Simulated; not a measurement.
Data:

RuO$_{2}$:
```cif
data_O4Ru2
_chemical_formula_sum 'Ru2 O4'
_space_group_name_H-M_alt 'P 1'
_space_group_IT_number 1
_cell_length_a 4.52347
_cell_length_b 4.52347
_cell_length_c 3.12045
_cell_angle_alpha 90.000
_cell_angle_beta 90.000
_cell_angle_gamma 90.000
loop_
_space_group_symop_operation_xyz
  'x, y, z'
loop_
_atom_site_label
_atom_site_type_symbol
_atom_site_fract_x
_atom_site_fract_y
_atom_site_fract_z
_atom_site_occupancy
Ru1 Ru 0.50000 0.50000 0.50000 1
Ru2 Ru 0.00000 0.00000 0.00000 1
O1 O 0.80571 0.19429 0.50000 1
O2 O 0.19429 0.80571 0.50000 1
O3 O 0.30571 0.30571 0.00000 1
O4 O 0.69429 0.69429 0.00000 1
```

This is the PBE-relaxed structure.

**Question.** All from PBE in a plane-wave PAW code, unless another level is named. Predict the electronic character.

**Answer.** metallic (no gap).

**Question.** What about the density of states at the Fermi level?

**Answer.** 0.60 states/eV per atom (mean over ±0.08 eV).

**Question.** Give the formation energy from the elements (no fitted shifts).

**Answer.** -1.00 eV/atom.

Space group P4_2/mnm (rutile). The PBE relaxation kept the symmetry of its start. No spin polarisation was allowed. The references are the lowest solids computed at this level, not always the standard phases (solids in place of the gases). Spin–orbit coupling is left out wherever it is not named.

Potentials: the earlier of the program's two PAW sets.
